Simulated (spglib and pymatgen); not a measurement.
**ZrSi₂ in Cmcm**

```cif
data_Si8Zr4
_chemical_formula_sum 'Zr4 Si8'
_space_group_name_H-M_alt 'Cmcm'
_space_group_IT_number 63
_space_group_name_Hall '-C 2c 2'
_cell_length_a 3.68348
_cell_length_b 14.87114
_cell_length_c 3.67325
_cell_angle_alpha 90.000
_cell_angle_beta 90.000
_cell_angle_gamma 90.000
loop_
_atom_site_label
_atom_site_type_symbol
_atom_site_symmetry_multiplicity
_atom_site_Wyckoff_symbol
_atom_site_fract_x
_atom_site_fract_y
_atom_site_fract_z
_atom_site_occupancy
Zr1 Zr 4 c 0.00000 0.10591 0.75000 1
Si1 Si 4 c 0.00000 0.55146 0.25000 1
Si2 Si 4 c 0.00000 0.25025 0.25000 1
```

Problem. How many optical modes are there at Γ, of which symmetry, and which show in IR and Raman spectra?

Solution. Point group mmm, 6 atoms in the primitive cell, 18 modes. Γ = 3Ag + 3B1g + 3B3g + 3B1u + 3B2u + 3B3u. Acoustic: B1u + B2u + B3u. IR active: 2B1u + 2B2u + 2B3u. Raman active: 3Ag + 3B1g + 3B3g. Silent: none. (Labels as in phonopy's character tables, standard setting.)

Problem. Which tensor components does the point group allow?

Solution. 
```
Property                                                                                Value
------------------------  -------------------------------------------------------------------
Point group                                                                               mmm
Centre of inversion                                                                       yes
Chiral (Sohncke) group                                                                     no
Spontaneous polarisation                                                            forbidden
Dielectric tensor                                       3 independent; non-zero ε11, ε22, ε33
Piezoelectric tensor                                                                 all zero
Elastic tensor            9 independent; non-zero C11, C12, C13, C22, C23, C33, C44, C55, C66
```

(Cartesian frame: a along x, b in the xy plane; Voigt indices.)

The structure is the DFT-relaxed one (GGA, GGA+U or r2SCAN) of Materials Project entry mp-1515. (spglib and pymatgen; tolerance 0.01 Å.)
